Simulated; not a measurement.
In the unnamed program at the r²SCAN level (PAW), ZnS in the trigonal phase (R3m; Pearson symbol hR6) relaxes to a = 3.807 Å, c = 28.070 Å. Zn on 3a has 4 nearest neighbours from 2.33 Å (tetrahedral); Zn on 3a has 4 nearest neighbours from 2.33 Å (tetrahedral); Zn on 3a has 4 nearest neighbours from 2.33 Å (tetrahedral); S on 3a has 4 nearest neighbours from 2.33 Å (tetrahedral). Against the elements it lies at -980 meV/atom, with no fitted shifts.

It is gapped at this level: 2.75 eV (direct). The valence maximum lies at Γ and the conduction minimum at Γ. HSE06 on the same cell gives 3.42 eV. The electron mass is 0.18, 0.20, 0.20 mₑ (principal values).

The relaxed-ion elastic constants in GPa are C11 = 129, C12 = 58.8, C13 = 44.9, C14 = 4.3, C33 = 150, C44 = 30.1. The elastic constants imply a Debye temperature near 361 K.

The workflow started from a Materials Project entry (that database holds measured and hypothetical structures alike); the Crystallography Open Database files this formula in space group No. 160, but the cells were not matched. It is not the phase usual at ambient conditions (space group No. 186, 216). Symmetry was held in the r²SCAN relaxation; its stability against distortions is not shown here. The references are the lowest solids computed at this level, not always the standard phases.

Potentials: the later of the program's two PAW sets.
